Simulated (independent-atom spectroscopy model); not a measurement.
Li₅Mn₅Co₂O₁₂: electron-excited X-ray lines

Material: Li₅Mn₅Co₂O₁₂, density 4.547 g/cm³ (from a DFT-relaxed cell). Calculated thin-foil intensities (RBEB ionisation, xraylib yields and rates) for an ideal detector. Only a fixed set of main lines is modelled (Kα, Kβ; from Sc Lℓ, Lη, Lα, Lβ1-4,6,15, Lγ1-3; from Gd Mα and Mβ, which are rough), and Siegbahn partners within 80 eV are merged at their weighted mean. Lines under 0.5 % are left out.

Input settings:

```yaml
task: "edx"
elements: ["Li", "Mn", "Co", "O"]
counts: [5, 5, 2, 12]
density: 4.547   # g/cm^3
beam_energy: 200.0   # keV
range_end: 40   # keV
```

Conditions: 200 keV beam, spectrum up to 40 keV.

```
energy (keV)  assignment  relative intensity
       0.525     O Kα1,2               100.0
       0.556       Mn Lℓ                 7.0
       0.568       Mn Lη                 2.1
       0.637    Mn Lα1,2                52.7
       0.648      Mn Lβ1                16.3
       0.678       Co Lℓ                 2.4
       0.693       Co Lη                0.63
       0.720    Mn Lβ3,4                 3.2
       0.776    Co Lα1,2                26.9
       0.791      Co Lβ1                 7.7
       0.866    Co Lβ3,4                 1.5
       5.895    Mn Kα1,2                83.5
       6.490    Mn Kβ1,3                11.2
       6.925    Co Kα1,2                32.4
       7.649    Co Kβ1,3                 4.4
```

**Question.** How do the shares of the listed intensity compare with the atomic fractions?

**Answer.** Mn: 50.0 % of the intensity, 20.8 % of the atoms; O: 28.4 % of the intensity, 50.0 % of the atoms; Co: 21.6 % of the intensity, 8.3 % of the atoms. Ionisation cross sections and fluorescence yields differ from line to line. No peak is listed for Li (not excited, outside the range or under the cut).
